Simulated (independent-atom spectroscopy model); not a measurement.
Calculated: angle-resolved photoelectron peak ratio of a uniform film on a substrate, with effective attenuation lengths from TPP-2M inelastic mean free paths (nominal band gaps) corrected for elastic scattering by the single-scattering albedo, Dirac-Hartree-Slater cross sections, magic-angle geometry in the dipole approximation. Angles are from the surface normal. Film Cu (8.37 g/cm³) on GaAs (5.32 g/cm³), photon energy 5414.7 eV, peaks Cu 2s (film) and As 2p3/2 (substrate).

Attenuation lengths: 4.55 nm for the film peak in the film, 4.34 nm for the substrate peak in the film and 6.23 nm in the substrate.

Q: The model is R = R∞·[1 − exp(−d/(L_f cos θ))]/exp(−d/(L_s cos θ)), with L_f and L_s the lengths of the film and substrate peaks in the film, and R∞ = 1.716 the ratio of the two bulk signals. How thick is the film?

```
emission angle (°)  film/substrate ratio
                 0                  66.7
                10                  70.7
                20                  85.0
                30                   120
                40                   210
```

A: d = 16 nm. At normal emission 1 − exp(−d/L_f) = 0.970 and exp(−d/L_s) = 0.0250, which gives R ≈ 66.7.
